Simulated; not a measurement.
# A decomposition energy, worked out: CrGe6Mo2

All numbers below come from an electronic-structure code, DFT PBE, scalar-relativistic, plane waves, PAW. Settings: cutoff 420 eV, Γ-centred meshes spaced at most about 0.3 Å⁻¹, and about 0.25 Å⁻¹ or finer for metals (2π included), Gaussian smearing. No spin polarisation.

Formation energies are uncorrected and refer to the elements' standard structures at the same level.

Temperature and zero-point effects are left out.

A trial structure of CrGe6Mo2 (reached from: Cr/Mo ordered on a cell of Ge2Mo; relaxed: space group I4/mmm (No. 139), a = 3.308 Å, c = 24.613 Å) has a formation energy of -0.065 eV/atom. It holds Ge–Ge pairs (shortest 2.55 Å). At its composition the lowest mixture among the elements and 8 reference phases computed alike (others may be missing) consists of these:

```json
{"phase": "Ge (solid)", "source": "element", "ΔE_f (eV/atom)": "-0.003"}
{"phase": "Cr3Ge (Pm-3n)", "source": "Materials Project", "ΔE_f (eV/atom)": "-0.110"}
{"phase": "Ge2Mo (Pnma)", "source": "COD", "ΔE_f (eV/atom)": "-0.162"}
```

The lowest database cell of Ge (-0.003) lies slightly below the reference, hence the non-zero entry.

Question: Write the balanced decomposition and find its energy per atom, per formula unit and per mole of formula units.

Answer: Balancing Cr, Ge and Mo gives 3 CrGe6Mo2 → 5 Ge + Cr3Ge + 6 Ge2Mo. The left side holds 27 atoms, and the products take 5/27 (Ge), 4/27 (Cr3Ge) and 18/27 (Ge2Mo) of them. The mixture therefore lies at 5/27 × (-0.003) + 4/27 × (-0.110) + 18/27 × (-0.162) = -0.125 eV/atom. The reaction energy is -0.125 − (-0.065) = -0.060 eV/atom. Times 9 atoms that is -0.540 eV per CrGe6Mo2, and times 96.485 it is -52 kJ per mole of CrGe6Mo2. Decomposition is downhill, so the trial structure is unstable against this mixture.
